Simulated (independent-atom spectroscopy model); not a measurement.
## X-ray reflectivity of NbN / GaAs / WO₃ / SiO₂

Calculated: specular X-ray reflectivity by Parratt recursion with Névot-Croce roughness and Henke factors; no beam divergence or background; θ is the grazing angle of incidence, not 2θ. Photon energy 10000 eV; layers from the top.

| layer | density (g/cm³) | thickness (nm) | roughness of its top (nm) |
| --- | --- | --- | --- |
| NbN | 7.35 | 36.2 | 0.95 |
| GaAs | 5.23 | 2.35 | 0.78 |
| WO₃ | 6.12 | 4.62 | 0.47 |
| SiO₂ | 2.2 | substrate | 0.18 |

(θ (°), log₁₀ R): (0.070, -0.01), (0.090, -0.01), (0.110, -0.01), (0.130, -0.02), (0.150, -0.02), (0.170, -0.02), (0.190, -0.03), (0.210, -0.03), (0.230, -0.04), (0.250, -0.05), (0.270, -0.07), (0.290, -0.13), (0.310, -0.60), (0.330, -0.76), (0.350, -1.11), (0.370, -1.37), (0.390, -1.34), (0.410, -1.47), (0.430, -2.15), (0.450, -1.72), (0.470, -1.63), (0.490, -2.30), (0.510, -2.49), (0.530, -1.89), (0.550, -2.06), (0.570, -3.28), (0.590, -2.58), (0.610, -2.22), (0.630, -2.51), (0.650, -3.96), (0.670, -2.91), (0.690, -2.67), (0.710, -3.02), (0.730, -3.84), (0.750, -3.30), (0.770, -3.24), (0.790, -3.65), (0.810, -3.64), (0.830, -3.47), (0.850, -3.86), (0.870, -4.46), (0.890, -3.59), (0.910, -3.48), (0.930, -3.98), (0.950, -4.78), (0.970, -3.69), (0.990, -3.55), (1.010, -3.93), (1.030, -4.60), (1.050, -3.90), (1.070, -3.74), (1.090, -4.03), (1.110, -4.67), (1.130, -4.22), (1.150, -4.03), (1.170, -4.29), (1.190, -4.96), (1.210, -4.59), (1.230, -4.38), (1.250, -4.65)

The reflectivity stays below one half from 0.31° on. Away from its ends the grid shows 12 minima deeper than 0.02 in log₁₀ R, and log₁₀ R is -4.7 at 1.25°.
